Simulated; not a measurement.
Input file for the program:

Input:
```yaml
crystal:
  lattice:
    - [1.9463779113, -6.408023481, 0.0]
    - [1.9463779113, 6.408023481, 0.0]
    - [0.0, 0.0, 7.9506294176]
  atoms:
    - { symbol: Te, position: [0.0, 0.0, 0.5] }
    - { symbol: Te, position: [0.0, 0.0, 0.0] }
    - { symbol: Te, position: [0.741913941, 0.258086059, 0.25] }
    - { symbol: Te, position: [0.258086059, 0.741913941, 0.75] }
    - { symbol: Pd, position: [0.5344138034, 0.4655861966, 0.25] }
    - { symbol: Pd, position: [0.4655861966, 0.5344138034, 0.75] }
    - { symbol: Pd, position: [0.6621595399, 0.3378404601, 0.5684010737] }
    - { symbol: Pd, position: [0.3378404601, 0.6621595399, 0.4315989263] }
    - { symbol: Pd, position: [0.3378404601, 0.6621595399, 0.0684010737] }
    - { symbol: Pd, position: [0.6621595399, 0.3378404601, 0.9315989263] }
kpoints:
  mp_grid: { grid: [11, 11, 5] }
  band_path:
    path:
      - [[0.0, 0.0, 0.0], [-0.5, 0.5, 0.0], [-0.2730646121, 0.7269353879, 0.0]]  # Γ-Y-C_0
      - [[0.2730646121, 0.2730646121, 0.0], [0.0, 0.0, 0.0], [0.0, 0.0, 0.5], [0.2730646121, 0.2730646121, 0.5]]  # Σ_0-Γ-Z-A_0
      - [[-0.2730646121, 0.7269353879, 0.5], [-0.5, 0.5, 0.5], [-0.5, 0.5, 0.0]]  # E_0-T-Y
      - [[0.0, 0.0, 0.0], [0.0, 0.5, 0.0], [0.0, 0.5, 0.5], [0.0, 0.0, 0.5], [-0.5, 0.5, 0.5]]  # Γ-S-R-Z-T
    npoints: 10
hamiltonian:
  xc: r2scan
  pseudopotentials: { kind: paw }
scf:
  n_extra_bands: 20
  convergence: { dr2_threshold: 0.0000000001 }
  occupations: { method: gaussian, width: 0.05 }
checkpoint: { write: metal.run }
output:
  forces: true
  stress: true
  eigenvalues: true
  cutoff_correction: 700 eV
  dos:
    e_range: [-15.0, 12.0]
    de: 0.05
    nscf_kmesh: { grid: [17, 17, 8] }
    projected: { site_lists: { cell: [Pd, Te] } }
```

Output (shortened):

```
Pseudopotential: Te, paw, valence charge 16
Pseudopotential: Pd, paw, valence charge 18
Functional definition: r2SCAN
Crystal: 10 atoms, lattice volume = 198.327 Å³
Basis set: ecut = 500 eV, 5021 PW (Γ), exchange–correlation on 200×200×240 points (64 copies of the dense FFT grid, shifted against one another)
Bands: 106, of which v1, the nominal top of the filled ones, is band 86 counted from 1 (85 counted from 0)
Symmetry: 8 space group operations
Space group: Cmcm (ITA 63), of the structure as read, at distance tolerance 5.8e-5 Å
k-points: 108 of 605
SCF iter   1: F=—  HF=-69897.080037 eV  |F-HF|=—  |Δ(HF+E_count)|=         —  Δρ=1.15e-2  dr2=1.80e-1  dr2_τ=4.78e-2  ethr=1.77e-3  ⟨swp⟩=5.7  Hψ=42949  notcnv=0  defer=556
preconditioner: auto → LDOS
SCF iter   2: F=—  HF=-69897.152130 eV  |F-HF|=—  |Δ(HF+E_count)|=   7.21e-2  Δρ=4.25e-3  dr2=3.14e-2  dr2_τ=5.07e-3  ethr=1.04e-4  ⟨swp⟩=2.0  Hψ=17946  notcnv=0  defer=1480
SCF iter   3: F=—  HF=-69897.148633 eV  |F-HF|=—  |Δ(HF+E_count)|=   3.50e-3  Δρ=1.65e-3  dr2=6.20e-3  dr2_τ=5.33e-4  ethr=1.83e-5  ⟨swp⟩=2.2  Hψ=19466  notcnv=0  defer=1480
SCF iter   4: F=—  HF=-69897.147220 eV  |F-HF|=—  |Δ(HF+E_count)|=   1.41e-3  Δρ=4.25e-4  dr2=3.98e-4  dr2_τ=2.56e-5  ethr=3.60e-6  ⟨swp⟩=2.0  Hψ=14059  notcnv=0  defer=1480
SCF iter   5: F=—  HF=-69897.147191 eV  |F-HF|=—  |Δ(HF+E_count)|=   2.97e-5  Δρ=1.11e-4  dr2=4.05e-5  dr2_τ=4.19e-6  ethr=2.31e-7  ⟨swp⟩=2.0  Hψ=16656  notcnv=0  defer=1480
SCF iter   6: F=—  HF=-69897.147183 eV  |F-HF|=—  |Δ(HF+E_count)|=   7.75e-6  Δρ=2.38e-5  dr2=1.10e-6  dr2_τ=3.95e-8  ethr=2.36e-8  ⟨swp⟩=2.0  Hψ=16652  notcnv=0  defer=1480
SCF iter   7: F=—  HF=-69897.147214 eV  |F-HF|=—  |Δ(HF+E_count)|=   3.13e-5  Δρ=6.01e-6  dr2=6.21e-8  dr2_τ=3.70e-9  ethr=6.37e-10  ⟨swp⟩=2.0  Hψ=14523  notcnv=0  defer=1480
SCF iter   8: F=—  HF=-69897.147214 eV  |F-HF|=—  |Δ(HF+E_count)|=   8.62e-8  Δρ=1.99e-6  dr2=8.17e-9  dr2_τ=9.80e-10  ethr=3.61e-11  ⟨swp⟩=2.0  Hψ=16662  notcnv=0  defer=1480
SCF iter  10: F=-69897.147214 eV  HF=-69897.147214 eV  |F-HF|=0.00e0  |Δ(HF+E_count)|=  2.33e-10  Δρ=1.10e-7  dr2=1.93e-11  dr2_τ=2.93e-12  ethr=1.00e-12  ⟨swp⟩=11.2  Hψ=56197  notcnv=0
SCF 1 converged in 10 iterations: F = -69897.147214 eV  dr2 = 1.93e-11
NSCF: frozen V_eff on 114 k-points
NSCF: frozen V_eff on 405 k-points
SCF converged after 10 iterations
Free energy (F): -69897.147214 eV
Harris-Foulkes:  -69897.147214 eV  (|F-HF|=0.00e0)
Internal energy: -69897.140614 eV  (E = F + TS)
E sigma→0 (E₀):  -69897.143914 eV
Entropy (-TS):   -0.006600 eV (-0.660 meV/atom)
Estimated correction to a cutoff of 700 eV: -0.034377 eV
Fermi energy:    15.624323 eV
--- Per-component energies (eV) ---
  E_band       = -2113.243510
  E_kinetic    = 3823.215053
  E_local      = -16815.419305  (includes V_loc(G=0)·N_el)
  E_nonlocal   = 72.357939
  E_hartree    = 8092.694517
  E_xc         = -1423.166186
  E_vxc        = -1843.908368  (∫ρ·V_xc dr)
  E_paw        = -41387.473096  (= ΣΔE_a)
  E_vpaw       = -3665.313668  (= ΣTr[D̂ρ^β])
  E_aug_tail   = 0.000505  (compensation charges beyond the density's cutoff)
  E_vtau       = 130.435367  (kinetic-family band-sum trace: ∫τ·v_τ [+ j·A + Jᵃ·Aᵃ] dr)
  E_ewald      = -22257.776944
  E_core_change = -1.573098  (= ΣΔE_core)
  E_smearing   = -0.006600  (= −TS)
  E_closure    =  0.000000  (closes the sum)
  Σ components = -69897.147214   (vs F -69897.147214, Δ=0.00e0)
  [band-id]    e_kinetic+e_local+e_nonlocal+2·e_hartree+e_vxc+e_vpaw+e_augmentation_tail+e_vtau = -2113.243444   (vs E_band -2113.243510, Δ=6.63e-5)
--- Forces (eV/Å), atoms counted from 1 ---
  atom   1  Te     0.00000000     0.00000000     0.00000000
  atom   2  Te     0.00000000     0.00000000     0.00000000
  atom   3  Te     0.00000000    -0.00096481     0.00000000
  atom   4  Te     0.00000000     0.00096481     0.00000000
  atom   5  Pd     0.00000000    -0.00014380     0.00000000
  atom   6  Pd     0.00000000     0.00014380     0.00000000
  atom   7  Pd     0.00000000     0.00147333     0.00179775
  atom   8  Pd     0.00000000    -0.00147333    -0.00179775
  atom   9  Pd     0.00000000    -0.00147333     0.00179775
  atom  10  Pd     0.00000000     0.00147333    -0.00179775
  max |Σ_I F_I| component: 1.04e-17 eV/Å
--- Stress (GPa, compression-positive) ---
        0.003455       0.000000       0.000000
        0.000000       0.010814       0.000000
        0.000000       0.000000       0.002874
  P = ⅓ Tr σ = 0.0057 GPa (0.057 kbar)
--- Band table (eV; the first three rows and the last of 108) ---
  k-point 0: bands = ["-71.2119", "-71.2084", "-71.2058", "-71.2032", "-71.1830", "-71.1821", "-36.2314", "-36.2267", "-36.1789", "-36.1752", "-36.1688", "-36.1621", "-36.1572", "-36.1539", "-36.1517", "-36.1464", "-36.1235", "-36.1202", "-36.0757", …
  k-point 1: bands = ["-71.2117", "-71.2089", "-71.2054", "-71.2034", "-71.1829", "-71.1822", "-36.2314", "-36.2280", "-36.1767", "-36.1762", "-36.1684", "-36.1632", "-36.1571", "-36.1528", "-36.1487", "-36.1469", "-36.1238", "-36.1235", "-36.0746", …
  k-point 2: bands = ["-71.2109", "-71.2099", "-71.2046", "-71.2039", "-71.1826", "-71.1824", "-36.2312", "-36.2300", "-36.1765", "-36.1754", "-36.1671", "-36.1652", "-36.1531", "-36.1505", "-36.1484", "-36.1469", "-36.1275", "-36.1257", "-36.0743", …
  k-point 107: bands = ["-71.2105", "-71.2100", "-71.2049", "-71.2041", "-71.1826", "-71.1823", "-36.2328", "-36.2296", "-36.1759", "-36.1742", "-36.1673", "-36.1653", "-36.1515", "-36.1502", "-36.1483", "-36.1444", "-36.1285", "-36.1266", "-36.0757", …
```

Cost: roughly 15 core-minutes on shared cores.

The first step of the workflow began from a Materials Project structure, measured or hypothetical; the Crystallography Open Database copy checked does not list it. Whether it is the stable phase at ambient conditions was not checked. The cell was relaxed with r²SCAN under the symmetry of its start; its stability against distortions is not shown here. No spin polarisation was allowed. Spin–orbit coupling is left out wherever it is not named.

Potentials: the later of the program's two PAW sets.

The program is a plane-wave DFT code.
